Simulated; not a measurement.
## One compound in many structure types

Screening note. Relaxing one composition in several structure types shows which are competitive, which pressure would favour, and how volume and gap change with structure.

The reference row is HfSi2, Cmcm oS12. The reference is the lowest phase computed, which need not be the stable form in nature.

Levels of theory: energy: PBE, total energy at 0 K with the change to a 700 eV cutoff added (comparable within one formula alone); volume per atom: PBE, relaxed cell; gap: PBE; bulk modulus: PBE, equation-of-state fit.

Definitions used: ΔE = E − E_ref; ΔV = V − V_ref; temperature scale ΔE/k_B = 11.605 K/meV × ΔE.

| crystal | E (eV/atom) | V (Å³/atom) | gap (eV) | B₀ (GPa) | ΔE (meV/atom) | ΔV (Å³/atom) | ΔE/k_B (K) |
|---|---|---|---|---|---|---|---|
| HfSi2, MoSi2 or CaC2 type | −5664.653 | 16.17 | 0.00 | 132 | 238.0 | −0.21 | 2800 |
| HfSi2, Cmcm oS12, reference | −5664.891 | 16.38 | 0.00 | 127 | 0.0 | 0.00 | 0 |
| HfSi2, AlB2 type, P6/mmm | −5664.480 | 16.52 | 0.00 | 120 | 411.0 | 0.14 | 4800 |
| HfSi2, fluorite | −5664.084 | 20.41 | 0.00 | 86.7 | 807.0 | 4.03 | 9400 |

Model phases, started by placing the elements on a structure type or from a typed cell, with no claim that they are known: HfSi2, MoSi2 or CaC2 type; HfSi2, AlB2 type, P6/mmm; HfSi2, fluorite. No gap (0.00) means none at this level, which can close a small real gap. Spin–orbit coupling is left out unless named.

Arithmetic for HfSi2, AlB2 type, P6/mmm:

- ΔE = 1000 × (−5664.480 − (−5664.891)) = 411.0 meV/atom
- ΔV = 16.52 − 16.38 = 0.14 Å³/atom
- ΔE/k_B: 11.605 × 411.0 = 4800 K

Ranking by ΔE, lowest first: HfSi2, Cmcm oS12 (0.0 ± 5.0), HfSi2, MoSi2 or CaC2 type (238.0 ± 5.0), HfSi2, AlB2 type, P6/mmm (411.0 ± 5.0), HfSi2, fluorite (807.0 ± 5.0). The ± follows from allowances picked for this note (energy 0.004 eV/atom, 3 meV/atom on the figure itself), carried to first order and added in quadrature, each row's own inputs moving alone; ≈ joins neighbours closer than their two ± added in quadrature.

Denser than the reference at zero pressure, so favoured by pressure at first; with fixed volumes the enthalpies cross at P ≈ 0.1602 ΔE/|ΔV|: HfSi2, MoSi2 or CaC2 type 0.1602 × 238.0/0.21 = 180 GPa. This is no prediction of a transition: the pressure is above both bulk moduli, so volumes are far from fixed, and the reference is the softer phase, so its small excess volume shrinks under pressure and the crossing may never come.

Vibrational free energy is left out, and phases that were not computed could lie lower. Rows are a sample of the computed phases of this formula. Limits of the draw: a spread of over 30 meV/atom, none over 0.9 eV/atom above the reference, within 8 meV/atom of the lowest or within 3 meV/atom of a neighbour. As a rule kept out of such tables: 4f compounds, open-shell compounds run without a Hubbard term, cells found unstable in the tests at hand, cells close to a higher symmetry, and runs set to a pressure or over 12 % in volume from the crystal's fullest run.
